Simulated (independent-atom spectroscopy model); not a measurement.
Calculated thin-foil intensities (RBEB ionisation, xraylib yields and rates) for an ideal detector. Only a fixed set of main lines is modelled (Kα, Kβ; from Sc Lℓ, Lη, Lα, Lβ1-4,6,15, Lγ1-3; from Gd Mα and Mβ, which are rough), and Siegbahn partners within 80 eV are merged at their weighted mean. Lines under 0.5 % are left out. Conditions: 60 keV beam, spectrum up to 40 keV.

Question: Every element of the compound shows at least one peak. Which elements are present, and in what ratio?

| energy (keV) | relative intensity |
| --- | --- |
| 0.957 | 3.1 |
| 0.984 | 1.3 |
| 1.098 | 60.3 |
| 1.125 | 27.4 |
| 1.193 | 3.4 |
| 1.582 | 1.3 |
| 1.806 | 31.5 |
| 1.872 | 13.5 |
| 1.943 | 1.9 |
| 3.335 | 3.8 |
| 3.606 | 1.3 |
| 3.768 | 100.0 |
| 4.029 | 44.6 |
| 4.101 | 18.2 |
| 4.173 | 0.79 |
| 4.302 | 13.3 |
| 4.572 | 6.1 |
| 4.829 | 3.8 |
| 9.243 | 39.7 |
| 10.263 | 5.6 |
| 14.142 | 11.5 |
| 15.832 | 1.8 |
| 27.202 | 3.7 |
| 27.472 | 6.9 |
| 30.978 | 2.0 |

In this model the signal per atom, relative to the largest, is 0.956 for the peak at 1.098, 1.00 for the peak at 1.806, 0.793 for the peak at 3.768.

Answer: SrGa₂Te₄. Assignments: 0.957 Ga Lℓ, 0.984 Ga Lη, 1.098 Ga Lα1,2, 1.125 Ga Lβ1, 1.193 Ga Lβ3,4, 1.582 Sr Lℓ, 1.806 Sr Lα1,2, 1.872 Sr Lβ1, 1.943 Sr Lβ3,4, 3.335 Te Lℓ, 3.606 Te Lη, 3.768 Te Lα1,2, 4.029 Te Lβ1, 4.101 Te Lβ3,4, 4.173 Te Lβ6, 4.302 Te Lβ2,15, 4.572 Te Lγ1, 4.829 Te Lγ2,3, 9.243 Ga Kα1,2, 10.263 Ga Kβ1,3, 14.142 Sr Kα1,2, 15.832 Sr Kβ1,3, 27.202 Te Kα2, 27.472 Te Kα1, 30.978 Te Kβ1,3. Intensity over signal per atom gives Ga 60.3/0.956 ≈ 63, Sr 31.5/1.00 ≈ 32, Te 100.0/0.793 ≈ 130, in the ratio 2 : 1 : 4.
